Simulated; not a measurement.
# Calculated with an electronic-structure code: MoN5, molecular dynamics

The command:

```bash
dft run input.yaml --threads 2 --pin off --max-ram 2560MiB --backend cpu --events-out ev --progress --plain --runs-dir out
```

input.yaml:

```yaml
crystal:
  lattice:
    - [4.395112, 0.0, 0.0]
    - [2.18191, 3.820817, 0.0]
    - [0.0, 0.0, 20.102863]
  atoms:
    - { symbol: "N", position: [0.42317, 0.678361, 0.239752] }
    - { symbol: "N", position: [0.048679, 0.35904, 0.244452] }
    - { symbol: "N", position: [0.726968, 0.029161, 0.243261] }
    - { symbol: "N", position: [0.361561, 0.040294, 0.05309] }
    - { symbol: "N", position: [0.692807, 0.391557, 0.052431] }
    - { symbol: "N", position: [0.043452, 0.667139, 0.04881] }
    - { symbol: Mo, position: [0.713267, 0.700196, 0.333123] }
    - { symbol: Mo, position: [0.359473, 0.397441, 0.144814] }
    - { symbol: "N", position: [0.037292, 0.05506, 0.147116] }
    - { symbol: "N", position: [0.055769, 0.040998, 0.339294] }
    - { symbol: "N", position: [0.732001, 0.692452, 0.15193] }
    - { symbol: "N", position: [0.378891, 0.387623, 0.339939] }
kpoints:
  mp_grid: { grid: [4, 4, 1] }
magnetization:
  spin_polarized: false
scf:
  occupations: { method: fermi_dirac, width: 0.1 }
  max_iter: 75
hamiltonian:
  pseudopotentials: { kind: paw }
  xc: pbe
basis:
  ecutwfc: "120 eV"
md:
  timestep: 1.0
  n_steps: 8
  ensemble: nve
  temperature: 900.0
  initial_velocities: maxwell_boltzmann
  seed: 687362
```

Origin of the cell: a slab in vacuum, so it need not be a known compound.

Output (shortened):

```
Warning: md: disabling space-group detection — thermal motion breaks the input geometry's symmetry, so no spatial operation reduces the k-mesh or symmetrises the density; time reversal is kep […]
Warning: basis.ecutwfc = 120 eV is below the records' recommended 420 eV, and the density's cutoff is lower with it unless basis.ecutrho_ratio is high enough to keep the records' density cuto […]
Pseudopotentials: kind: paw
Pseudopotential: N, paw, valence charge 5, recommended cutoff 420 eV (normal), N.paw
Pseudopotential: Mo, paw, valence charge 14, recommended cutoff 420 eV (normal), Mo.paw
Functional definition: PBE
  exchange = pbe_x(kappa = kappa, mu = beta*pi^2/3)
  correlation = pbe_c(beta = beta)
Crystal: 12 atoms, lattice volume = 337.586 Å³
Basis set: ecut = 120 eV, 983 PW (Γ), exchange–correlation on 32×32×144 points (8 copies of the dense FFT grid, shifted against one another)
Bands: 51, of which v1, the nominal top of the filled ones, is band 39 counted from 1 (38 counted from 0)
Symmetry: 1 space group operations
[… 5 lines left out …]
Initial density: superposition of atomic densities (neutral atoms: chi_scale 0, normalization atom), corrected by the library's trained network
Functional: x = pbe(κ = 0.804, μ = 0.219515), c = pbe(β = 0.066725)
SCF iter   1: F=—  HF=-13534.129978 eV  Δρ=1.73e-1  dr2=7.48e1
SCF iter   2: F=—  HF=-13501.875999 eV  Δρ=4.44e-2  dr2=1.43e1
SCF iter   3: F=—  HF=-13499.717072 eV  Δρ=1.10e-2  dr2=6.66e-1
SCF iter   4: F=—  HF=-13499.737055 eV  Δρ=1.89e-3  dr2=2.44e-2
SCF iter   5: F=—  HF=-13499.746027 eV  Δρ=7.56e-4  dr2=4.26e-3
SCF iter   6: F=—  HF=-13499.745911 eV  Δρ=2.09e-4  dr2=3.03e-4
SCF iter   7: F=—  HF=-13499.746329 eV  Δρ=6.32e-5  dr2=3.45e-5
SCF iter   8: F=—  HF=-13499.749751 eV  Δρ=1.08e-4  dr2=3.94e-5
SCF iter   9: F=—  HF=-13499.749749 eV  Δρ=6.92e-5  dr2=1.80e-5
SCF iter  10: F=—  HF=-13499.749748 eV  Δρ=2.08e-5  dr2=1.78e-6
SCF iter  11: F=-13499.749748 eV  HF=-13499.749748 eV  Δρ=4.47e-6  dr2=6.35e-8
md step     0: t =     0.00 fs  T =   900.0 K  F+E_penalty+E_count = -13499.749748 eV  E_kin = 1.279674 eV  conserved = -13498.470074 eV  (11 SCF iters)
md step     1: t =     1.00 fs  T =   848.8 K  F+E_penalty+E_count = -13499.677074 eV  E_kin = 1.206873 eV  conserved = -13498.470201 eV  (9 SCF iters)
md step     2: t =     2.00 fs  T =   826.4 K  F+E_penalty+E_count = -13499.645394 eV  E_kin = 1.174960 eV  conserved = -13498.470434 eV  (9 SCF iters)
md step     3: t =     3.00 fs  T =   830.2 K  F+E_penalty+E_count = -13499.651092 eV  E_kin = 1.180362 eV  conserved = -13498.470730 eV  (9 SCF iters)
md step     4: t =     4.00 fs  T =   857.1 K  F+E_penalty+E_count = -13499.689795 eV  E_kin = 1.218723 eV  conserved = -13498.471072 eV  (9 SCF iters)
md step     5: t =     5.00 fs  T =   903.9 K  F+E_penalty+E_count = -13499.756617 eV  E_kin = 1.285161 eV  conserved = -13498.471456 eV  (9 SCF iters)
md step     6: t =     6.00 fs  T =   966.6 K  F+E_penalty+E_count = -13499.846187 eV  E_kin = 1.374301 eV  conserved = -13498.471886 eV  (9 SCF iters)
md step     7: t =     7.00 fs  T =  1041.1 K  F+E_penalty+E_count = -13499.952610 eV  E_kin = 1.480253 eV  conserved = -13498.472357 eV  (8 SCF iters)
md step     8: t =     8.00 fs  T =  1122.9 K  F+E_penalty+E_count = -13500.069488 eV  E_kin = 1.596631 eV  conserved = -13498.472857 eV  (8 SCF iters)
SCF 9 converged in 8 iterations: F = -13500.069488 eV  dr2 = 8.84e-8
SCF converged after 8 iterations
Free energy (F): -13500.069488 eV
Harris-Foulkes:  -13500.069488 eV  (|F-HF|=1.49e-8)
[… 25 lines left out …]
  atom   6  N     -2.649795    -1.646040    -1.125281
  atom   7  Mo     1.447826     0.920328     2.977460
  atom   8  Mo     0.294131    -1.113287     5.124299
  atom   9  N      0.518358     0.059465    -1.623810
  atom  10  N      0.584935     1.053074    -2.173051
  atom  11  N     -0.213024     2.078164     0.413127
  atom  12  N     -0.384826    -0.227848    -2.152890
  max |Σ_I F_I| component: 6.48e-3 eV/Å
--- MD trajectory: 8 steps, t = 0.0 → 8.0 fs ---
  final state: T = 1122.9 K   F+E_penalty+E_count = -13500.069488 eV   E_kin = 1.596631 eV
  conserved energy: peak-to-peak 2.783e-3 eV (2.319e-4 eV/atom) over 8.0 fs
```

The calculation finished and met its thresholds.

The input was spoiled on purpose: a cutoff far too low.

Time: 8.7 s on 2 threads of AMD EPYC 7R13 Processor (Zen 3), on a shared host, peak memory 0.38 GiB, from the program's own first density.
